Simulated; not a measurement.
Nb₂F₂N:
```xyz
5
Lattice="2.9148 0.0000 0.0000 -1.4574 2.5243 0.0000 0.0000 0.0000 38.0000" Properties=species:S:1:pos:R:3 pbc="T T F"
F      0.0000     1.6829    16.1088
Nb     1.4574     0.8414    17.5976
N      0.0000     0.0000    19.0000
Nb     0.0000     1.6829    20.4024
F      1.4574     0.8414    21.8912
```
Free-standing layer in the xy plane with vacuum along z and no interaction between images.

Relaxed with PBE.

All from the unnamed program at the PBE level (PAW), unless another level is named. Give the electronic character.

metallic.

Predict the work function.

5.03 eV.

And the gap with spin–orbit coupling?

none.

Space group P-3m1 (M2XT2 MXene (fcc sites)-type). The layer was typed in or built on a layer type; whether it exists free-standing was not checked. Symmetry was held in the PBE relaxation; whether a distortion lowers the energy is not shown. The workflow began spin-polarised and lost its moments. Spin–orbit coupling is left out wherever it is not named.

Potentials: the later of the program's two PAW sets.
